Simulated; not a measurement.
Theory: DFT PBE, scalar-relativistic, plane waves, PAW. All cells share a 420 eV cutoff and Γ-centred k meshes spaced at most about 0.3 Å⁻¹ (about 0.25 or finer for metals, 2π included). Spin is collinear in cells that carry moments; the others ran without spin or lost their moments.

These are static total energies at zero pressure.

Problem. Order these relaxed structures of CoSb2O4 by energy, lowest first, with the energy over the lowest of them.
A.
(parallel moments up to 0.9 μB)
```cif
data_structure
_symmetry_space_group_name_H-M 'I4/mmm'
_symmetry_Int_Tables_number 139
_cell_length_a 5.5144
_cell_length_b 5.5144
_cell_length_c 6.2894
_cell_angle_alpha 90.000
_cell_angle_beta 90.000
_cell_angle_gamma 90.000
_cell_volume 191.25
loop_
_atom_site_label
_atom_site_type_symbol
_atom_site_symmetry_multiplicity
_atom_site_Wyckoff_symbol
_atom_site_fract_x
_atom_site_fract_y
_atom_site_fract_z
_atom_site_occupancy
Sb1 Sb 4 d 0.00000 0.50000 0.25000 1
Co1 Co 2 a 0.00000 0.00000 0.00000 1
O1 O 8 h 0.23572 0.23572 0.00000 1
```

B.
(parallel moments up to 1.1 μB)
```cif
data_structure
_symmetry_space_group_name_H-M 'P4mm'
_symmetry_Int_Tables_number 99
_cell_length_a 6.4438
_cell_length_b 6.4438
_cell_length_c 3.9497
_cell_angle_alpha 90.000
_cell_angle_beta 90.000
_cell_angle_gamma 90.000
_cell_volume 164.00
loop_
_atom_site_label
_atom_site_type_symbol
_atom_site_symmetry_multiplicity
_atom_site_Wyckoff_symbol
_atom_site_fract_x
_atom_site_fract_y
_atom_site_fract_z
_atom_site_occupancy
Sb1 Sb 2 c 0.50000 0.00000 0.60877 1
Co1 Co 1 b 0.50000 0.50000 0.93131 1
O1 O 4 f 0.21712 0.50000 0.94959 1
```

C.
(parallel moments up to 2.3 μB)
```cif
data_structure
_symmetry_space_group_name_H-M 'P-42m'
_symmetry_Int_Tables_number 111
_cell_length_a 5.6900
_cell_length_b 5.6900
_cell_length_c 3.4118
_cell_angle_alpha 90.000
_cell_angle_beta 90.000
_cell_angle_gamma 90.000
_cell_volume 110.46
loop_
_atom_site_label
_atom_site_type_symbol
_atom_site_symmetry_multiplicity
_atom_site_Wyckoff_symbol
_atom_site_fract_x
_atom_site_fract_y
_atom_site_fract_z
_atom_site_occupancy
Sb1 Sb 2 f 0.00000 0.50000 0.50000 1
Co1 Co 1 a 0.00000 0.00000 0.00000 1
O1 O 4 n 0.77760 0.77760 0.24391 1
```

D.
(no moments)
```cif
data_structure
_symmetry_space_group_name_H-M 'Fmmm'
_symmetry_Int_Tables_number 69
_cell_length_a 6.0514
_cell_length_b 6.7436
_cell_length_c 10.6049
_cell_angle_alpha 90.000
_cell_angle_beta 90.000
_cell_angle_gamma 90.000
_cell_volume 432.77
loop_
_atom_site_label
_atom_site_type_symbol
_atom_site_symmetry_multiplicity
_atom_site_Wyckoff_symbol
_atom_site_fract_x
_atom_site_fract_y
_atom_site_fract_z
_atom_site_occupancy
Co1 Co 4 b 0.50000 0.00000 0.00000 1
Sb1 Sb 8 f 0.75000 0.25000 0.25000 1
O1 O 16 n 0.21509 0.00000 0.37753 1
```

Solution. D (0 meV/atom), C (30 meV/atom), A (71 meV/atom), B (81 meV/atom). Forms: D Fmmm; C P-42m; A I4/mmm; B P4mm. Counting O atoms around Co and Sb (those within 1.25 times the shortest such distance or 1.15 times the sum of covalent radii; the shortest distance is added where it exceeds 1.18 times the sum of covalent radii): D has Co 4, Sb 4; C has Co 4, Sb 4; A has Co 4, Sb 8 from 2.5 Å; B has Co 4, Sb 2. D holds Sb–Sb chains (shortest 3.03 Å) (bonds between like non-metal atoms; other contacts aren't counted). All come from invented guesses. The lowest form computed is the arrangement of D with parallel moments up to 1.2 μB (Fmmm), 33 meV/atom below it.

For metals, differences of a few meV/atom aren't resolved. Weakly bound directions are ill-defined at this level, which has no dispersion term (P4mm), and this can change margins and order among such cells. These runs have no spin–orbit coupling, which can matter for Sb. In such compounds of Co a zero gap at this level may well be an artefact, since no Hubbard U is applied. In Fmmm an odd number of electrons in the primitive cell allows no gap without spin; a larger cell or a magnetic state could open one. Another magnetic order may lie lower. Cells relaxed within their symmetry can be saddle points. Some types were kept out of the candidates beforehand, so the set may lack a known form.
